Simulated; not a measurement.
A starting guess for KTi4S8:

```xyz
13
Lattice="6.8400 0.0000 0.0000 -3.4200 5.9236 0.0000 0.0000 0.0000 7.7326" Properties=species:S:1:pos:R:3 pbc="T T T"
S      1.7100     0.9873     6.3334
S      0.0000     3.9491     6.3334
S      5.1300     0.9873     6.3334
S      3.4200     3.9491     6.3334
Ti     0.0000     0.0000     0.0000
Ti    -1.7100     2.9618     0.0000
Ti     3.4200     0.0000     0.0000
Ti     1.7100     2.9618     0.0000
S      0.0000     1.9745     1.3991
S     -1.7100     4.9363     1.3991
S      3.4200     1.9745     1.3991
S      1.7100     4.9363     1.3991
K      0.0000     0.0000     3.8663
```

Question: What pressure and largest force component does r²SCAN+D4 (plane waves, PAW) find here?

Answer: 0.9 GPa and 0.22 eV/Å.

Question: Cell and atoms are relaxed under the start's symmetry. What changes?

Answer: The volume grows by 1.8 % and the energy changes by -2 meV/atom; space group P-3m1. Structure at the end of this first relaxation, on a 6×6×5 k-mesh:
```xyz
13
Lattice="6.8340 0.0000 0.0000 -3.4170 5.9184 0.0000 0.0000 0.0000 7.8830" Properties=species:S:1:pos:R:3 pbc="T T T"
S      1.7127     0.9889     6.4636
S      0.0000     3.9456     6.4710
S      5.1212     0.9889     6.4636
S      3.4170     3.9407     6.4636
Ti     0.0000     0.0000     0.0000
Ti    -1.7085     2.9592     0.0000
Ti     3.4170     0.0000     0.0000
Ti     1.7085     2.9592     0.0000
S      0.0000     1.9777     1.4193
S     -1.7042     4.9295     1.4193
S      3.4170     1.9728     1.4120
S      1.7042     4.9295     1.4193
K      0.0000     0.0000     3.9415
```

A made-up cell: K was put between the layers of 1T-TiS2, one K for four TiS2 units; neither database checked (COD, Materials Project) lists it. Its standing as an ambient phase is unchecked. Symmetry was held in the r²SCAN+D4 relaxation; whether a distortion lowers the energy is not shown. The run is not spin-polarised.

Potentials: the later of the program's two PAW sets.
